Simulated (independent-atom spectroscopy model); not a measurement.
Model calculation of the specular X-ray reflectivity by Parratt recursion with Névot-Croce roughness and Henke factors; no beam divergence or background; θ is the grazing angle of incidence, not 2θ. Photon energy 8047.8 eV (λ = 1.5406 Å).

Q: A film of ZrO₂ lies on Si (density 2.33 g/cm³, roughness 0.74 nm). What thickness, density and surface roughness give this curve?

(θ (°), log₁₀ R): (0.100, -0.01), (0.150, -0.02), (0.200, -0.03), (0.250, -0.05), (0.300, -0.14), (0.350, -0.82), (0.400, -1.27), (0.450, -1.31), (0.500, -2.19), (0.550, -2.07), (0.600, -1.95), (0.650, -2.43), (0.700, -2.97), (0.750, -2.54), (0.800, -2.62), (0.850, -3.19), (0.900, -3.32), (0.950, -3.01), (1.000, -3.16), (1.050, -3.69), (1.100, -3.67), (1.150, -3.44), (1.200, -3.61), (1.250, -4.07), (1.300, -4.02), (1.350, -3.84), (1.400, -4.01), (1.450, -4.39), (1.500, -4.35), (1.550, -4.22), (1.600, -4.37), (1.650, -4.69), (1.700, -4.68), (1.750, -4.58), (1.800, -4.71), (1.850, -4.97), (1.900, -4.99), (1.950, -4.92), (2.000, -5.03), (2.050, -5.25), (2.100, -5.29), (2.150, -5.26), (2.200, -5.36), (2.250, -5.54), (2.300, -5.59), (2.350, -5.59), (2.400, -5.67), (2.450, -5.83), (2.500, -5.90), (2.550, -5.91)

A: The curve was made with thickness 21.6 nm, density 5.11 g/cm³ and roughness 0.44 nm. In a fit the fringe spacing fixes the thickness, the fringe contrast, and the critical angle where the film's is the higher one, the density, and the decay at high angle the roughness. Three successive clear minima on this grid, from 1.65° to 2.1°, give λ/(2Δsin θ) ≈ 20 nm without a refraction correction.
